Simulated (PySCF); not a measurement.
Data sheet of the cation Cl3Ge+ (charge +1, singlet; SMILES without the charge: [Cl][Ge]([Cl])[Cl])

```tsv
quantity	value	level	conditions
highest occupied level	-16.76 eV	M06-2X/def2-TZVPD, PySCF	[1]
highest occupied level	-13.95 eV	PBE/def2-TZVPD, PySCF	[1]
mean static polarisability	62.6 bohr³	M06-2X/def2-TZVPD, PySCF	[1]
mean static polarisability	66.3 bohr³	PBE/def2-TZVPD, PySCF	[1]
orbital gap	8.88 eV	M06-2X/def2-TZVPD, PySCF	[1]
orbital gap	4.00 eV	PBE/def2-TZVPD, PySCF	[1]
```

[1] gas phase, geometry B3LYP-D3(BJ)/def2-SVP.

Read each number with its level of theory.
